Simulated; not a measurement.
An input:

Input:
```yaml
crystal:
  lattice:
    - [-4.0079041824, 4.0079041824, 4.0079041824]
    - [4.0079041824, -4.0079041824, 4.0079041824]
    - [4.0079041824, 4.0079041824, -4.0079041824]
  atoms:
    - { symbol: Sb, position: [0.0, 0.25, 0.5] }
    - { symbol: Sb, position: [0.25, 0.5, 0.0] }
    - { symbol: Sb, position: [0.5, 0.0, 0.25] }
    - { symbol: Sb, position: [0.25, 0.25, 0.25] }
kpoints:
  mp_grid: { grid: [7, 7, 7] }
hamiltonian:
  xc: r2scan
  pseudopotentials: { kind: paw }
scf:
  occupations: { method: gaussian, width: 0.05 }
relax:
  f_tol: 0.002
  max_steps: 60
  cell: { stress_tol: 0.004 }
output: { eigenvalues: true }
```

**Question.** How many symmetry operations and irreducible k-points will the run report?

**Answer.** 24 operations, 20 of 343 k-points.

**Question.** With a cutoff of 500 eV, how many plane waves at Γ?

**Answer.** 6531.

It took roughly 2.7 core-minutes on shared server cores.

Space group I4_132. The start of the workflow was typed in or built on a structure type; neither database checked (COD, Materials Project) lists it. It is not the phase usual at ambient conditions (space group No. 166). The cell was relaxed with r²SCAN under the symmetry of its start; its stability against distortions is not shown here. Scalar-relativistic: spin–orbit coupling is off unless named, which matters more the heavier the elements.

Potentials: the later of the program's two PAW sets.

The program is a plane-wave DFT code.
